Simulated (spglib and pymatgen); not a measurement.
```cif
data_In3Lu
_chemical_formula_sum 'Lu1 In3'
_space_group_name_H-M_alt 'Pm-3m'
_space_group_IT_number 221
_space_group_name_Hall '-P 4 2 3'
_cell_length_a 4.57392
_cell_length_b 4.57392
_cell_length_c 4.57392
_cell_angle_alpha 90.000
_cell_angle_beta 90.000
_cell_angle_gamma 90.000
loop_
_atom_site_label
_atom_site_type_symbol
_atom_site_symmetry_multiplicity
_atom_site_Wyckoff_symbol
_atom_site_fract_x
_atom_site_fract_y
_atom_site_fract_z
_atom_site_occupancy
Lu1 Lu 1 a 0.00000 0.00000 0.00000 1
In1 In 3 c 0.00000 0.50000 0.50000 1
```

Q: Describe the stacking of atomic layers parallel to (111) and the surface mesh of an ideal cut.

A: Surface mesh 6.468 Å × 6.468 Å, angle 120.0°, area 36.24 Å². The stacking repeats (up to a lateral shift) every 2.641 Å. Layers (atoms within 0.1 Å grouped), per mesh:

| layer | height (Å) | atoms | gap to next (Å) |
|---|---|---|---|
| 1 | 0.00 | In3 Lu | 2.64 |

Coordinates from mp-977 of the Materials Project (computed, not measured). By spglib and pymatgen, symprec 0.01 Å.
